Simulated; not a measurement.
# Fields on a plane of CsSnBr3 (cubic perovskite)

```yaml
crystal:
  lattice:
    - [5.89642, 0.00000, 0.00000]
    - [0.00000, 5.89642, 0.00000]
    - [0.00000, 0.00000, 5.89642]
  atoms:
    - { symbol: Cs, position: [0.00000, 0.00000, 0.00000] }
    - { symbol: Sn, position: [0.50000, 0.50000, 0.50000] }
    - { symbol: Br, position: [0.00000, 0.50000, 0.50000] }
    - { symbol: Br, position: [0.50000, 0.50000, 0.00000] }
    - { symbol: Br, position: [0.50000, 0.00000, 0.50000] }
```

The slice is a {100} plane (indices of the conventional cell) through the point (0.500, 0.500, 0.500) (fractional), spanned by u = [100] and v = [010] in vectors of this cell: u (5.90 Å) and v (5.90 Å, at 90° to u). It covers one period; positions are fractions (u, v).

Atoms on it: Sn at (0.00, 0.00); Br at (0.50, 0.00); Br at (0.00, 0.50).

Level of theory: PBE (plane waves to 420 eV, PAW, scalar-relativistic). k mesh 6×6×6. These are valence fields of a PAW run, semicore shells included where kept as valence: close to a nucleus they are smooth pseudo fields. CsSnBr3 was placed on the cubic-perovskite prototype, the structure it is known to take around and above room temperature. CsSnBr3 was relaxed with its symmetry unable to fall.

```
|xx133236995xxx599632331x|
|x13432358996x69985323431|
|334332247999999974223343|
|333321136899999863112333|
|222210014789998741001222|
|333210001467876410001233|
|665431000134543100013456|
|998764100001210000146789|
|999987410000000001478999|
|x59998630000000003689995|
|xx699974100000001479996x|
|xxx9998520000000258999xx|
|xx699974100000001479996x|
|x59998630000000003689995|
|999987410000000001478999|
|998764100001210000146789|
|665431000134543100013456|
|333210001467876410001233|
|222210014789998741001222|
|333321136899999863112333|
|334332247999999974223343|
|x13432358996x69985323431|
|xx133236995xxx599632331x|
|xxx3323699xxxxx9963233xx|
```
Scale: ten equal steps from 0.00 (start of '0') to 0.89 (end of '9'), in the order '0123456789'. Values: electron localisation function (ELF). The map has 24 points along u (one character each, u = 0 at the left) and 24 along v (v = 0 in the bottom row). Points within 0.5 Å of a nucleus are blanked (x), as the pseudised field means little there.

```
|999988775544445566666666556666666655444455778899|
|888877665544444455666666666666665544444455667788|
|777766554444444455556666666666555544444444556677|
|555555444433333344555566666655554433333344445555|
|554444443333333333444455555544443333333333444444|
|444444443333222233333344444433333322223333444444|
|555544443333222222222233333322222222223333444455|
|666655554433332211111122222211111122333344555566|
|666666555544332211111111111111111122334455556666|
|666666665544332211110000000000111122334455666666|
|556666666655443322110000000000112233445566666666|
|335566666655443322110000000000112233445566666655|
|556666666655443322110000000000112233445566666666|
|666666665544332211110000000000111122334455666666|
|666666555544332211111111111111111122334455556666|
|666655554433332211111122222211111122333344555566|
|555544443333222222222233333322222222223333444455|
|444444443333222233333344444433333322223333444444|
|554444443333333333444455555544443333333333444444|
|555555444433333344555566666655554433333344445555|
|777766554444444455556666666666555544444444556677|
|888877665544444455666666666666665544444455667788|
|999988775544445566666666556666666655444455778899|
|999988775555445566666655335566666655445555778899|
```
Scale: ten equal steps from -2.43 (start of '0') to 1.22 (end of '9'), in the order '0123456789'. Values: log₁₀ of the valence density in e/Å³. The map has 24 points along u (two characters each, u = 0 at the left) and 24 along v (v = 0 in the bottom row). The scale is logarithmic, as a density can span decades between atoms and voids.

The density on the Sn–Br line (2.95 Å) at its density minimum, 1.4 Å from Sn is 0.23 e/Å³. The ELF at that point is 0.3.
